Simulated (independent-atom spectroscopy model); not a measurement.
Tc₇B₃: calculated X-ray and electron spectroscopy data

Density 10.332 g/cm³ (from a DFT-relaxed cell); formula mass 725 g/mol; mass fractions Tc 95.5 %, B 4.5 %.

**X-ray optical constants.** Calculated from Henke scattering factors for independent atoms, n = 1 − δ + iβ; rough below about 100 eV and near edges. The attenuation length counts photoabsorption alone, and no critical angle is given where β exceeds 0.3 δ.

```csv
hν (eV),δ,β,attenuation length (μm),critical angle (°)
56.1,2.216e-01,1.655e-01,0.0106,–
91.84,8.591e-02,1.106e-02,0.0971,23.8
183.3,1.404e-02,3.064e-03,0.176,9.60
277,2.094e-03,4.892e-03,0.0728,–
1253.6,1.028e-03,2.445e-04,0.322,2.60
1740,5.286e-04,8.162e-05,0.695,1.86
2390,2.583e-04,2.734e-05,1.51,1.30
4610,8.709e-05,1.488e-05,1.44,0.756
14300,8.961e-06,2.213e-07,31.2,0.243
17479.3,5.921e-06,1.036e-07,54.5,0.197
22162.9,3.633e-06,2.843e-07,15.7,0.154
```

The total electron density is 2.71 per Å³.

**Photoelectron survey.** Peak areas are calculated for a homogeneous solid (computed cross sections, dipole angular factors, TPP-2M paths, tabulated binding energies of the elements, no chemical shifts). The TPP-2M gap parameter is set to 0, which shortens the paths if the solid is an insulator. Listed are full shells bound by more than 14 eV, with kinetic energy above 150 eV and area above 1 % of the strongest (a doublet is listed only if both partners pass the cuts on binding and kinetic energy, and then whole if its stronger partner passes 1 %); Auger lines and the 2s levels of N, O and F are left out, and shallow levels are bands in real solids.

Conditions: photon energy 1486.7 eV, 54.7° between source and analyser.

Peaks as binding energy (eV) (assignment, relative intensity): 39.9 (Tc 4p3/2, 17.3), 42.3 (Tc 4p1/2, 9.0), 69.5 (Tc 4s, 8.5), 188.0 (B 1s, 3.4), 253.9 (Tc 3d5/2, 100.0), 257.6 (Tc 3d3/2, 68.8), 417.7 (Tc 3p3/2, 89.1), 447.6 (Tc 3p1/2, 45.2), 544.0 (Tc 3s, 32.4).

**Electron-excited X-ray lines.** Simulated for a thin foil from relativistic binary-encounter-Bethe cross sections with tabulated yields, Coster-Kronig feeding and branching; no absorption or detector response. Only a fixed set of main lines is modelled (Kα, Kβ; from Sc Lℓ, Lη, Lα, Lβ1-4,6,15, Lγ1-3; from Gd Mα and Mβ, which are rough), and Siegbahn partners within 80 eV are merged at their weighted mean. Lines under 0.5 % are left out.

Conditions: 200 keV beam, spectrum up to 20 keV.

```
energy (keV)  assignment  relative intensity
       0.183     B Kα1,2                11.8
       2.133       Tc Lℓ                 3.8
       2.249       Tc Lη                 1.1
       2.424    Tc Lα1,2               100.0
       2.537      Tc Lβ1                36.1
       2.609      Tc Lβ6                0.66
       2.610    Tc Lβ3,4                 8.1
       2.675   Tc Lβ2,15                 4.4
       2.791      Tc Lγ1                 1.6
       3.004    Tc Lγ2,3                 1.3
      18.251      Tc Kα2                14.3
      18.367      Tc Kα1                27.1
```

**Electron mean free paths.** Computed with TPP-2M (inelastic) and free-atom Dirac partial waves (elastic, transport); the effective attenuation length for overlayers is L = λ(1 − 0.738 ω) with albedo ω = λ/(λ + λ_tr). The TPP-2M gap parameter is set to 0, which shortens the paths if the solid is an insulator. Both formulas are extrapolated above 2 keV.

TPP-2M valence count per formula unit: 58; free-electron plasmon energy 26.2 eV.

| energy (eV) | inelastic λ (nm) | elastic (nm) | transport (nm) | albedo | attenuation length (nm) |
| --- | --- | --- | --- | --- | --- |
| 100 | 0.445 | 0.157 | 0.525 | 0.459 | 0.294 |
| 200 | 0.558 | 0.233 | 0.788 | 0.415 | 0.387 |
| 219 | 0.584 | 0.246 | 0.836 | 0.411 | 0.407 |
| 2000 | 2.65 | 0.840 | 8.03 | 0.248 | 2.16 |
| 2080 | 2.73 | 0.860 | 8.47 | 0.244 | 2.24 |
| 5000 | 5.53 | 1.47 | 29.4 | 0.159 | 4.88 |
| 8000 | 8.17 | 2.01 | 60.0 | 0.120 | 7.45 |
| 10000 | 9.85 | 2.33 | 84.2 | 0.105 | 9.09 |
